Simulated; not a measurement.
A run. Input:

Input:
```yaml
crystal:
  lattice:
    - [4.3853524611, 0.0, 0.0]
    - [-2.1926762305, 3.7978266358, 0.0]
    - [0.0, 0.0, 26.0]
  periodic: [true, true, false]
  atoms:
    - { symbol: Au, position: [0.3333333333, 0.6666666667, 0.5] }
    - { symbol: Au, position: [0.6666666667, 0.3333333333, 0.5] }
kpoints:
  mp_grid: { grid: [18, 18, 1] }
basis: { xc_grid: 2 }
hamiltonian:
  xc: pbe
  pseudopotentials: { kind: paw }
scf:
  occupations: { method: gaussian, width: 0.1 }
relax:
  f_tol: 0.005
  max_steps: 150
output:
  eigenvalues: true
  stress: true
  write_potential: true
  volumetric_format: []
```

Output (shortened):

```
WARN output.stress: scf.convergence.dr2_threshold = 1e-7 eV (the SCF's general default) is looser than the 2e-10 eV advised for a printed stress (1e-10 eV for …
Pseudopotential: Au, paw, valence charge 19
Functional definition: PBE
Crystal: 2 atoms, lattice volume = 433.025 Å³
Basis set: ecut = 420 eV, 8505 PW (Γ), exchange–correlation on 60×60×360 points (8 copies of the dense FFT grid, shifted against one another)
Bands: 23, of which v1, the nominal top of the filled ones, is band 19 counted from 1 (18 counted from 0)
Symmetry: 24 space group operations
Space group: P6/mmm (ITA 191), of the structure as read, at distance tolerance 7.6e-5 Å
k-points: 37 of 324
SCF iter   1: F=—  HF=-26296.791173 eV  |F-HF|=—  |Δ(HF+E_count)|=         —  Δρ=1.35e-3  dr2=4.70e-3  ethr=1.77e-3  ⟨swp⟩=13.4  Hψ=6082  notcnv=0
preconditioner: auto → LDOS
SCF iter   2: F=—  HF=-26296.796144 eV  |F-HF|=—  |Δ(HF+E_count)|=   4.97e-3  Δρ=5.78e-4  dr2=1.62e-3  ethr=1.24e-5  ⟨swp⟩=3.6  Hψ=2606  notcnv=0
SCF iter   3: F=—  HF=-26296.796102 eV  |F-HF|=—  |Δ(HF+E_count)|=   4.27e-5  Δρ=5.54e-4  dr2=1.49e-3  ethr=4.26e-6  ⟨swp⟩=2.9  Hψ=1915  notcnv=0
SCF iter   4: F=—  HF=-26296.795783 eV  |F-HF|=—  |Δ(HF+E_count)|=   3.19e-4  Δρ=2.10e-4  dr2=2.11e-4  ethr=3.92e-6  ⟨swp⟩=2.5  Hψ=1365  notcnv=0
SCF iter   5: F=—  HF=-26296.795725 eV  |F-HF|=—  |Δ(HF+E_count)|=   5.73e-5  Δρ=6.07e-5  dr2=1.83e-5  ethr=5.56e-7  ⟨swp⟩=2.9  Hψ=1618  notcnv=0
SCF iter   6: F=—  HF=-26296.795857 eV  |F-HF|=—  |Δ(HF+E_count)|=   1.32e-4  Δρ=6.13e-6  dr2=1.20e-7  ethr=2.63e-10  ⟨swp⟩=25.4  Hψ=11414  notcnv=0
SCF iter   7: F=-26296.795857 eV  HF=-26296.795857 eV  |F-HF|=1.60e-9  |Δ(HF+E_count)|=   1.41e-8  Δρ=3.15e-6  dr2=1.30e-8  ethr=2.63e-10  ⟨swp⟩=16.6  Hψ=7492  notcnv=0
SCF 1 converged in 7 iterations: F = -26296.795857 eV  dr2 = 1.30e-8
relax step   1: F+E_penalty+E_count = -26296.79585747 eV  Δ(F+E_penalty+E_count) = +0.000e0 eV  max|allowed force component| = 3.331e-16 eV/Å  Δτ_max = 0.0000 Å  (7 SCF iters, accepted)
WARN: The output density's exchange-correlation potential varies sharply where the density is thin …
the relaxation is at rest under the 24 symmetry operations that the run kept from its start: a minimum is not shown …
SCF converged after 7 iterations
Free energy (F): -26296.795857 eV
Harris-Foulkes:  -26296.795857 eV  (|F-HF|=1.60e-9)
Internal energy: -26296.794516 eV  (E = F + TS)
E sigma→0 (E₀):  -26296.795187 eV
Entropy (-TS):   -0.001342 eV (-0.671 meV/atom)
Fermi energy:    -5.825864 eV
--- Per-component energies (eV) ---
  E_band       = -1367.756255
  E_kinetic    = 1210.403895
  E_local      = -51463.372761  (includes V_loc(G=0)·N_el)
  E_nonlocal   = 147.455938
  E_hartree    = 25005.070403
  E_xc         = -454.141065
  E_vxc        = -547.496909  (∫ρ·V_xc dr)
  E_paw        = -19413.909197  (= ΣΔE_a)
  E_vpaw       = -724.893041  (= ΣTr[D̂ρ^β])
  E_aug_tail   = 0.002881  (compensation charges beyond the density's cutoff)
  E_ewald      = 18671.695391
  E_smearing   = -0.001342  (= −TS)
  E_closure    = 0.000000  (closes the sum)
  Σ components = -26296.795857   (vs F -26296.795857, Δ=0.00e0)
  [band-id]    e_kinetic+e_local+e_nonlocal+2·e_hartree+e_vxc+e_vpaw+e_augmentation_tail = -1367.759191   (vs E_band -1367.756255, Δ=-2.94e-3)
--- Forces (eV/Å), atoms counted from 1 ---
  atom   1  Au     0.00000000     0.00000000     0.00000000
  atom   2  Au     0.00000000     0.00000000     0.00000000
  max |Σ_I F_I| component: 3.70e-17 eV/Å
--- 2D stress c σ (N/m, compression-positive) ---
        1.649026       0.000000       0.000000
        0.000000       1.649026       0.000000
        0.000000       0.000000       0.000000
  P = ½ c Tr σ = 1.6490 N/m
--- Band table (eV; the first three rows and the last of 37) ---
  k-point 0: bands = ["-110.0713", "-110.0289", "-61.8189", "-61.8189", "-61.4840", "-61.4840", "-61.2424", "-61.1714", "-11.5286", "-9.4109", "-9.4109", "-9.1873", "-9.1873", "-8.8399", "-8.8399", "-8.3841", "-7.3336", "-7.3336", "-7.2319", "-3.4679", …
  k-point 1: bands = ["-110.0710", "-110.0292", "-61.8197", "-61.8170", "-61.4860", "-61.4833", "-61.2420", "-61.1718", "-11.5010", "-9.5028", "-9.5003", "-9.1961", "-9.1832", "-8.7522", "-8.7261", "-8.3718", "-7.3564", "-7.3228", "-7.2379", "-3.4118", …
  k-point 2: bands = ["-110.0702", "-110.0301", "-61.8218", "-61.8113", "-61.4919", "-61.4811", "-61.2406", "-61.1733", "-11.4207", "-9.6846", "-9.6781", "-9.2210", "-9.1716", "-8.5703", "-8.4862", "-8.3355", "-7.4195", "-7.2923", "-7.2549", "-3.2488", …
  k-point 36: bands = ["-110.0501", "-110.0501", "-61.8535", "-61.6525", "-61.6525", "-61.4485", "-61.2069", "-61.2069", "-11.0432", "-10.2270", "-10.2270", "-9.6172", "-8.4779", "-8.4779", "-7.7541", "-7.7541", "-6.8808", "-5.9409", "-5.8750", "-5.8750", …
  ° read free of the cell's end (the report's vacuum.weakly_bound_levels)
--- Relaxed structure (1 steps of the walk, 1 accepted, 0 SCFs on fresh bases) ---
  F+E_penalty+E_count = -26296.79585747 eV   max|allowed force component| = 3.331e-16 eV/Å
  cell:  # Å, volume = 433.0250 Å³
    - [4.38535246106466, -2.88675840432783e-11, 0.0]
    - [-2.19267623050733, 3.7978266358450385, 0.0]
    - [0.0, 0.0, 26.0]
  atoms:
    - { symbol: Au, position: [0.3333333333333333, 0.6666666666666666, 0.49999999999999994] }
    - { symbol: Au, position: [0.6666666666666666, 0.33333333333333326, 0.49999999999999994] }
```

Cost: around 40 core-seconds (rough) on shared cores.

This run is a variant of the relaxed cell: strain -2 % along x, -2 % along y, atoms relaxed.

The layer was typed in or built on a layer type; whether it exists free-standing was not checked. It is flat by the symmetry kept. The strained cell keeps its size and symmetry.

Potentials: the later of the program's two PAW sets.

The program is a plane-wave DFT code.
